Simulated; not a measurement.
TiPbO3:
```
CELL_PARAMETERS angstrom
      3.86053     0.00000     0.00000
      0.00000     3.86053     0.00000
      0.00000     0.00000     4.25941
ATOMIC_POSITIONS crystal
  Ti 0.50000 0.50000 0.46583
  Pb 0.00000 0.00000 0.00594
  O  0.50000 0.50000 0.87941
  O  0.50000 0.00000 0.37740
  O  0.00000 0.50000 0.37740
```

PBEsol (plane waves, PAW) gives a gap of 1.70 eV without spin–orbit coupling, maximum at X, minimum at Z.

Problem. What happens when spin–orbit coupling is switched on?

Solution. The gap shrinks by 0.03 eV, to 1.67 eV; maximum on the Γ–X line, 98 % of the way from Γ, minimum at Z.

Space group P4mm. Symmetry was held in the PBEsol relaxation. The run is not spin-polarised.

Potentials: the later of the program's two PAW sets.
